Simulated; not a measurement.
## Tl₄BrCl₃ in 7 trial structures

Tl₄BrCl₃ was placed in 7 structures, taken from a database of computed structures, borrowed from other compounds or built from prototypes, and relaxed with PBEsol and then r2SCAN+rVV10 in a plane-wave code, symmetry kept. Energies are static, from a final single point; gaps are the least over its mesh and special points. Computed values for non-magnetic cells; some structures come from databases, others from prototypes and may be hypothetical.

```json
{"start": "Ca4GaSi3 type (No. 25)", "ends in": "Pmm2", "volume (Å³/atom)": "30.22", "energy, r2SCAN+rVV10 (meV/atom)": "13", "gap, r2SCAN+rVV10 (eV)": "2.47", "shaken (PBEsol)": "returns (8 atoms)"}
{"start": "Ca4ZnAg3 type (No. 25)", "ends in": "Pmm2", "volume (Å³/atom)": "30.22", "energy, r2SCAN+rVV10 (meV/atom)": "13", "gap, r2SCAN+rVV10 (eV)": "2.47", "shaken (PBEsol)": "returns (8 atoms)"}
{"start": "Pb4SeS3 type (No. 166)", "ends in": "R-3m", "volume (Å³/atom)": "33.10", "energy, r2SCAN+rVV10 (meV/atom)": "33", "gap, r2SCAN+rVV10 (eV)": "2.42", "shaken (PBEsol)": "returns (8 atoms)"}
{"start": "database cell Pmmm (8 atoms)", "ends in": "Pmmm", "volume (Å³/atom)": "28.20", "energy, r2SCAN+rVV10 (meV/atom)": "0", "gap, r2SCAN+rVV10 (eV)": "2.13", "shaken (PBEsol)": "returns (8 atoms)"}
{"start": "Y4SiS3 type (No. 139)", "ends in": "I4/mmm", "volume (Å³/atom)": "33.20", "energy, r2SCAN+rVV10 (meV/atom)": "38", "gap, r2SCAN+rVV10 (eV)": "2.34", "shaken (PBEsol)": "returns (8 atoms)"}
{"start": "Sn4TeSe3 type (No. 6)", "ends in": "Pmm2", "volume (Å³/atom)": "30.23", "energy, r2SCAN+rVV10 (meV/atom)": "13", "gap, r2SCAN+rVV10 (eV)": "2.47", "shaken (PBEsol)": "returns (8 atoms)"}
{"start": "Ga4BiAs3 type (No. 38)", "ends in": "Amm2", "volume (Å³/atom)": "45.18", "energy, r2SCAN+rVV10 (meV/atom)": "212", "gap, r2SCAN+rVV10 (eV)": "3.13", "shaken (PBEsol)": "returns (8 atoms)"}
```
Energies count from the lowest cell; the last column tells what a randomly displaced small cell does when relaxed without symmetry, which tests only the distortions that fit it.

Of the symmetric cells the lowest is the one started from database cell Pmmm (8 atoms), which ends in Pmmm (No. 47), 13 meV an atom below the next (Ca4ZnAg3 type (No. 25)). Other structures, not tried here, could lie lower.

The start from Ca4GaSi3 type (No. 25), Sn4TeSe3 type (No. 6) relaxes into the same structure as Ca4ZnAg3 type (No. 25).

The cells in order of energy (the first three):
- database cell Pmmm (8 atoms): Pmmm, 28.20 Å³ an atom. Tl is surrounded by 8 Cl at 3.29–3.33 Å; Tl is surrounded by 6 Cl at 3.25–3.33 Å and 2 Br at 3.38 Å; Tl is surrounded by 4 Br at 3.33 Å and 4 Cl at 3.35 Å; Br is surrounded by 8 Tl at 3.33–3.38 Å; Cl is surrounded by 8 Tl at 3.29–3.35 Å; Cl is surrounded by 8 Tl at 3.25–3.33 Å.
- Ca4ZnAg3 type (No. 25): Pmm2, 30.22 Å³ an atom. Tl is surrounded by 1 Br at 3.08 Å and 6 Cl at 3.22–3.56 Å; Tl is surrounded by 5 Cl at 2.96–3.21 Å; Tl is surrounded by 3 Cl at 3.02–3.65 Å and 4 Br at 3.22 Å; Tl is surrounded by 7 Cl at 2.95–3.65 Å; Br is surrounded by 5 Tl at 3.08–3.22 Å; Cl is surrounded by 7 Tl at 2.96–3.56 Å; Cl is surrounded by 7 Tl at 3.02–3.65 Å; Cl is surrounded by 7 Tl at 2.95–3.65 Å.
- Pb4SeS3 type (No. 166): R-3m, 33.10 Å³ an atom. Around Tl lie 6 Cl at 3.18 Å; around Tl lie 3 Cl at 3.18 Å and 3 Br at 3.29 Å; around Br lie 6 Tl at 3.29 Å; around Cl lie 6 Tl at 3.18 Å.

The lowest symmetric cell:
```
CELL_PARAMETERS angstrom
3.84070 0.00000 0.00000
0.00000 5.42892 0.00000
0.00000 0.00000 10.82029
ATOMIC_POSITIONS crystal
Tl 0.00000 0.00000 0.50000
Tl 0.00000 0.50000 0.74254
Tl 0.00000 0.00000 0.00000
Tl 0.00000 0.50000 0.25746
Br 0.50000 0.50000 0.00000
Cl 0.50000 0.00000 0.25322
Cl 0.50000 0.50000 0.50000
Cl 0.50000 0.00000 0.74678
```

Spin-orbit coupling is left out; in compounds of Pb, Bi, Tl or Hg it can lower a gap by up to about 1 eV, split its edges or invert the bands.

Wall time of the runs with 8 atoms in the input: PBEsol relaxation (14 runs), 18 s to 3.9 min each; r2SCAN+rVV10 single point (7 runs), 21 to 97 s each; r2SCAN+rVV10 relaxation (7 runs), 43 s to 5.1 min each. They ran on 4 threads of various Arm Neoverse and Intel Xeon processors. Launch command: `dft run input.yaml --threads 4 --pin off --max-ram 4608MiB --backend cpu --events-out ev --progress --plain --runs-dir out`. Each time covers all that its run computed. The hosts were shared, and the program was a development build.
